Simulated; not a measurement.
According to the unnamed program at the r²SCAN level (PAW), Ca in the bcc (W type) structure (Im-3m) relaxes to a = 4.425 Å.

Electronic character: metallic (no gap).

An equation-of-state fit gives a bulk modulus of 17.6 GPa. The relaxed-ion elastic constants in GPa are C11 = 18.6, C12 = 17.2, C44 = 14.9.

This is a known high-temperature phase of the composition, computed here at zero pressure and temperature. The cell was relaxed with r²SCAN under the symmetry of its start; its stability against distortions is not shown here. As this level gives no gap, shear constants depend on the k-mesh and smearing (Fermi–Dirac, 0.1 eV here).

Potentials: the later of the program's two PAW sets.
